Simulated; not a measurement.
## Sr: forces and stress

System: Sr in a generated model structure, space group Fm-3m, 3 atoms, 67.28 Å³ an atom.

```
Sr
1.0
     3.02795   -5.75773    1.01541
     6.57529   -0.32510   -0.10438
     3.33441   -1.02630    5.58385
Sr
3
Direct
  0.00000 0.00000 0.00000
  0.25000 0.25000 0.25000
  0.75000 0.75000 0.75000
```

Method: PBE, scalar-relativistic, point nuclei, basis target 0.25 meV an atom; all-electron full-potential LAPW. Sampling: 4×4×4 (shift 0.5, 0.5, 0.5) k-points, Fermi–Dirac smearing of 0.05 eV. No spin polarisation. The k mesh is on the coarse side. The mesh has less symmetry than the crystal, so forces and stress needn't keep the space group. Atoms are numbered as listed.

(1) What stress does this run give?

## Answers

(1) 
All forces vanish by symmetry or stay under 0.004 eV/Å.

Stress tensor (GPa, compression positive), pressure 0.26 GPa:
```
 0.20  0.07 -0.06
 0.07  0.29  0.03
-0.06  0.03  0.30
```

The PBE single point behind this (3 atoms in its input) took 6 s (wall time) on one thread (processor not recorded). The command was `dft run in.yaml --backend cpu --pin off --plain --threads 1 --events-out e.ndjson --runs-dir o`. The host was shared, and the program was a development build.
